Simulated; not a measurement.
Input file for the program:

Input:
```yaml
crystal:
  lattice:
    - [2.0569616445, 1.1875873591, 7.6571056477]
    - [-2.0569616445, 1.1875873591, 7.6571056477]
    - [0.0, -2.3751747183, 7.6571056477]
  atoms:
    - { symbol: Gd, position: [0.5, 0.5, 0.5], spin: 7.06 }
    - { symbol: S, position: [0.2312883455, 0.2312883455, 0.2312883455], spin: -0.03 }
    - { symbol: S, position: [0.7687116545, 0.7687116545, 0.7687116545], spin: -0.03 }
    - { symbol: Rb, position: [0.0, 0.0, 0.0], spin: 0.0 }
kpoints:
  mp_grid: { grid: [8, 8, 8] }
hamiltonian:
  xc: r2scan
  pseudopotentials: { kind: paw }
magnetization: { spin_polarized: true }
scf:
  occupations: { method: gaussian, width: 0.02 }
checkpoint: { read: static.run }
output: { write_density: true, elf: true, volumetric_format: npy }
```

Output (shortened):

```
WARN checkpoint.read: basis.fft_grid_basis: the saved state records [[1, 0, -1], [0, 1, -1], [0, 0, 1]] …
Pseudopotentials: kind: paw
Pseudopotential: Gd, paw, valence charge 18
Pseudopotential: S, paw, valence charge 6
Pseudopotential: Rb, paw, valence charge 9
Functional definition: r2SCAN
Crystal: 4 atoms, lattice volume = 112.230 Å³
Basis set: ecut = 500 eV, 2841 PW (Γ), FFT grids on a1−a3, a2−a3, a3, exchange–correlation on 128×128×240 points (64 copies of the dense FFT grid, shifted against one another)
Bands: 28, of which v1, the nominal top of the filled ones, is band 20 counted from 1 (19 counted from 0)
Symmetry: 12 space group operations
Space group: R-3m (ITA 166), of the structure as read, at distance tolerance 4.8e-5 Å
k-points: 65 of 512
PAW frozen core: Gd, regenerated for the run's functional
PAW frozen core: S, regenerated for the run's functional
PAW frozen core: Rb, regenerated for the run's functional
Initial density: read from a saved state, or passed on in memory by an earlier SCF of this step, an earlier step, the calling program or the single point that …
Stability of the state it starts from, as read at its close in the collinear treatment (another_mixer)
Starting moments: Σ|m| = 7.12 μB on 3 of 4 sites; this step starts from the density that it was given
Initial wavefunctions: pseudopotential atomic-orbital guess
Eigensolver: davidson
Functional: x = r2scan, c = r2scan; τ floored in thin density (d = 2e-4 eV/Å³)
iter 1 solved again at ethr=8.41e-8 eV; its pass at ethr=3.10e-3 eV (dr2=3.28e-5 eV) is discarded
SCF iter   1: F=—  HF=-14444.345508 eV  |F-HF|=—  |Δ(HF+E_count)|=         —  Δρ=3.16e-7 (↑2.28e-7 ↓3.16e-7)  dr2=2.25e-10  dr2_τ=1.82e-11  dr2_m=1.27e-11  M=7.000 μB ∫|m|=7.157 μB  β_m=1.20  ethr=8.41e-8  ⟨swp⟩=4.4  Hψ=29713  notcnv=0
all-band conjugate gradients solve this SCF's bands
preconditioner: auto → Resta (q_TF=auto, 2.288 Å⁻¹)
spin=Collinear: Resta preconditioning applied to the charge; magnetization (m = ρ↑ − ρ↓) channel mixes plain (no charge-response kernel on spin).
SCF iter   2: F=-14444.345508 eV  HF=-14444.345508 eV  |F-HF|=1.82e-11  |Δ(HF+E_count)|=   5.04e-8  Δρ=1.64e-7 (↑1.25e-7 ↓1.64e-7)  dr2=1.47e-11  dr2_τ=1.55e-11  dr2_m=1.49e-11  M=7.000 μB ∫|m|=7.157 μB  ethr=1.00e-12  ⟨swp⟩=7.7  Hψ=16048  notcnv=0
SCF 1 converged in 2 iterations: F = -14444.345508 eV  dr2 = 1.47e-11
Stability not checked (another_mixer)
SCF converged after 2 iterations
Magnetization: 7.0000 μB (23.0000 up, 16.0000 down)
Absolute magnetization: 7.1573 μB (∫|ρ↑−ρ↓|, with the PAW one-centre terms)
Spin contamination: 0.0156 ħ² per cell (⟨S²⟩ above its minimum at these occupations)
Per-site moments (μB) at R_I (Å): [(6.97247501839519, 1.1553706083299544), (-0.032242727955682525, 1.1553706083299544), (-0.03224272795568159, 1.1553706083299549), (-0.0010881706231369484, 1.3765574405936452)]
Free energy (F): -14444.345508 eV
Harris-Foulkes:  -14444.345508 eV  (|F-HF|=1.82e-11)
Internal energy: -14444.345508 eV  (E = F + TS)
E sigma→0 (E₀):  -14444.345508 eV
Fermi energy:    7.382065 eV
--- Per-component energies (eV) ---
  E_band       = -178.701578
  E_kinetic    = 810.370609
  E_local      = -3669.868813  (includes V_loc(G=0)·N_el)
  E_nonlocal   = 514.047998
  E_hartree    = 1451.956483
  E_xc         = -536.560239
  E_vxc        = -626.093590  (∫ρ·V_xc dr)
  E_paw        = -10322.266469  (= ΣΔE_a)
  E_vpaw       = -143.203138  (= ΣTr[D̂ρ^β])
  E_aug_tail   = 0.000002  (compensation charges beyond the density's cutoff)
  E_vtau       = 32.132415  (kinetic-family band-sum trace: ∫τ·v_τ [+ j·A + Jᵃ·Aᵃ] dr)
  E_ewald      = -2691.997943
  E_core_change = -0.027136  (= ΣΔE_core)
  E_smearing   =  0.000000  (= −TS)
  E_closure    = 0.000000  (closes the sum)
  Σ components = -14444.345508   (vs F -14444.345508, Δ=0.00e0)
  [band-id]    e_kinetic+e_local+e_nonlocal+2·e_hartree+e_vxc+e_vpaw+e_augmentation_tail+e_vtau = -178.701551   (vs E_band -178.701578, Δ=2.67e-5)
--- Band table (eV; the first three rows and the last of 130) ---
  k-point 0 ↑: bands = ["-39.3761", "-20.6199", "-16.1734", "-16.0094", "-16.0094", "-5.6174", "-5.2867", "-4.0211", "-4.0211", "-3.6045", "2.1729", "2.1729", "2.2085", "2.2337", "2.2478", "2.2478", "2.2899", "3.2719", "4.3498", "4.3498", "5.9650", "6.1893", "6.1893", "9.7240", "9.7240", "9.8769", "10.2114", "11.9204"]
  k-point 1 ↑: bands = ["-39.3750", "-20.6138", "-16.1658", "-16.0404", "-16.0155", "-5.5433", "-5.2572", "-4.0731", "-4.0386", "-3.6640", "2.1747", "2.1796", "2.2123", "2.2360", "2.2378", "2.2471", "2.2798", "3.4558", "4.2564", "4.4185", "5.5899", "5.9705", "6.0007", "9.6192", "10.0443", "10.1302", "10.6888", "11.6134"]
  k-point 2 ↑: bands = ["-39.3723", "-20.5989", "-16.1486", "-16.1127", "-16.0303", "-5.3750", "-5.2000", "-4.1667", "-4.0803", "-3.7920", "2.1883", "2.1950", "2.2085", "2.2314", "2.2454", "2.2460", "2.2600", "3.7692", "4.1052", "4.5572", "4.7021", "5.6612", "5.8465", "9.3245", "10.6890", "10.7249", "11.1159", "12.0894"]
  k-point 64 ↓: bands = ["-35.7233", "-20.6212", "-13.6771", "-13.4317", "-13.4317", "-5.8425", "-4.7925", "-4.0217", "-4.0217", "-3.8143", "3.8279", "4.5475", "4.5475", "4.9691", "5.8029", "5.8029", "9.1826", "9.3348", "9.3348", "9.4546", "9.5010", "9.6149", "9.6149", "10.6044", "10.6044", "10.7946", "11.0304", "12.2707"]
  band table: 28 of 28 bands, residual norms ≤ 1.0e-3 eV
```

Cost: roughly 60 core-seconds on shared cores.

The workflow started from an entry of the Crystallography Open Database (COD, 293 K). Whether it is the stable phase at ambient conditions was not checked. The r²SCAN relaxation kept the symmetry of its start; whether a distortion lowers the energy is not shown. Magnetic state: ferromagnetic, the only order run, not a proven ground state. The cell computed holds one magnetic atom, so no antiferromagnetic order was within reach. Gd's seven 4f electrons half-fill the shell with parallel spins, so within this spin state the 4f orbitals can be occupied in only one way. No Hubbard U is applied. Scalar-relativistic: spin–orbit coupling is off unless named, which matters more the heavier the elements.

Potentials: the later of the program's two PAW sets.

The program is a plane-wave DFT code.
